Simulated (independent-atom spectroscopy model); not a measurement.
PrCrSe₃: electron backscattering and penetration

Material: PrCrSe₃, density 6.37 g/cm³ (from a DFT-relaxed cell). Monte Carlo simulation with 6000 electron tracks, free-atom Dirac elastic cross sections and the Joy-Luo stopping power; no straggling, secondaries or channelling.

Beam tilt 60° from the normal.

```
beam (keV)  backscatter coefficient  mean exit energy / beam energy  depth holding 99 % of tracks (nm)  median deposition depth (nm)  radius holding 90 % of exits (nm)
         3                     0.53                            0.75                                 70                            16                                 42
        15                     0.55                            0.80                                840                           220                                490
        30                     0.56                            0.80                               2700                           700                               1500
```

Run: 1.1 s of CPU time on 1 thread of Intel(R) Xeon(R) Processor @ 2.60GHz (shared host), peak memory 0.87 GiB.
